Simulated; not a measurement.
An elastic tensor (GPa, Voigt order, standard axes) from DFT-PBEsol with PAW potentials:

```tsv
	1	2	3	4	5	6
1	504	126	79.2	20.3	0.0	0.0
2	126	504	79.2	-20.3	0.0	0.0
3	79.2	79.2	525	0.0	0.0	0.0
4	20.3	-20.3	0.0	139	0.0	0.0
5	0.0	0.0	0.0	0.0	139	20.3
6	0.0	0.0	0.0	0.0	20.3	189
```

Problem. Which of these materials gives this?
A) B4C, R-3m (B on 18h, B on 18h, C on 6c, C on 3b)
B) C, R-3m (Pearson symbol hR10)
C) B2O3, P3_121 (B on 6c, O on 6c, O on 3a)
D) SiGe, R-3m (Si on 6c, Ge on 6c)

Solution. A, B4C, R-3m (B on 18h, B on 18h, C on 6c, C on 3b)

The workflow started from a Materials Project entry (that database holds measured and hypothetical structures alike); the Crystallography Open Database copy checked does not list it. Its standing as an ambient phase is unchecked. Symmetry was held in the PBEsol relaxation; whether a distortion lowers the energy is not shown.

Potentials: the earlier of the program's two PAW sets. The files were generated under PBE; for other functionals the program regenerates the frozen cores, and for LDA and PBEsol the local potential too.
